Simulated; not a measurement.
TeO2 in space group P2_12_12_1 (No. 19; Te on 4a, O on 4a, O on 4a) under volume change, plane-wave PAW PBEsol, shape and atoms relaxed at each volume.

```tsv
V (Å³/atom)	E − E(relaxed) (meV/atom)	P (GPa)
13.782	11.2	2.90
14.237	4.7	1.79
14.691	1.1	0.81
15.146	0.0	0.00
15.600	1.0	-0.65
16.054	3.5	-1.13
16.509	7.3	-1.53
```

Question: What does a third-order Birch–Murnaghan fit give for V₀, B₀ and B′?

Answer: V₀ = 15.15 Å³/atom, B₀ = 23.3 GPa, B′ = 5.9.

The first step of the workflow began from a Materials Project structure, measured or hypothetical; the Crystallography Open Database files this formula in space group No. 19, but the cells were not matched. Whether it is the stable phase at ambient conditions was not checked. Symmetry was held in the PBEsol relaxation; whether a distortion lowers the energy is not shown. Spin–orbit coupling is left out wherever it is not named.

Potentials: the earlier of the program's two PAW sets. The files were generated under PBE; for other functionals the program regenerates the frozen cores, and for LDA and PBEsol the local potential too.
